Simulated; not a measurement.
Is this W₂SeS₃ stable against decomposition?

Level of theory: DFT PBE, scalar-relativistic, plane waves, PAW. All cells share a 420 eV cutoff and Γ-centred k meshes spaced about 0.3 Å⁻¹ or finer (0.25 for metals, 2π included). No spin polarisation.

Formation energies are uncorrected and refer to the elements' standard structures at the same level.

Temperature and zero-point effects are left out. No dispersion correction is applied, so the spacing and binding between layers, chains or molecules are poorly described (W2SeS3 P2/m, WS2 P6_3/mmc, WSe2 P6_3/mmc). Spin–orbit coupling, which can matter for W, is left out. The reference forms of S and Se are held partly by dispersion forces, which this level lacks.

The competitors are the elements and 10 reference phases of this chemical system (from databases or known types, among them W2Se3S, W2SeS3, W3Se2S4, WS, WS2, WS3, WSe, WSe2), relaxed at the same level; other known phases may be missing.

The candidate was reached from: a cell proposed by chemical analogy.

```cif
data_structure
_symmetry_space_group_name_H-M 'P 1'
_symmetry_Int_Tables_number 1
_cell_length_a 5.5722
_cell_length_b 3.2205
_cell_length_c 15.0075
_cell_angle_alpha 90.000
_cell_angle_beta 90.481
_cell_angle_gamma 90.000
_cell_volume 269.30
loop_
_atom_site_label
_atom_site_type_symbol
_atom_site_fract_x
_atom_site_fract_y
_atom_site_fract_z
_atom_site_occupancy
W1 W 0.84108 0.50000 0.24658 1
W2 W 0.33589 0.00000 0.24650 1
W3 W 0.15893 0.50000 0.75342 1
W4 W 0.66411 0.00000 0.75350 1
Se1 Se 0.67419 0.00000 0.36176 1
Se2 Se 0.32581 0.00000 0.63824 1
S1 S 0.66925 0.00000 0.14397 1
S2 S 0.17430 0.50000 0.35018 1
S3 S 0.16980 0.50000 0.14187 1
S4 S 0.33075 0.00000 0.85603 1
S5 S 0.83020 0.50000 0.85813 1
S6 S 0.82570 0.50000 0.64982 1
```

Task: Where does it stand against these competitors?

Result: Too close to call. Its formation energy is -0.763 eV/atom. The lowest competing mixture at this composition is this:

```json
{"phase": "WS2", "space group": "P6_3/mmc (No. 194)", "source": "Materials Project", "share of atoms": "0.7500", "ΔE_f (eV/atom)": "-0.833"}
{"phase": "WSe2", "space group": "P6_3/mmc (No. 194)", "source": "COD", "share of atoms": "0.2500", "ΔE_f (eV/atom)": "-0.561"}
```

The mixture lies at -0.765 eV/atom, and the candidate lies level with it within the noise. The candidate matches no cell in the subsets of the Crystallography Open Database and the Materials Project at hand.
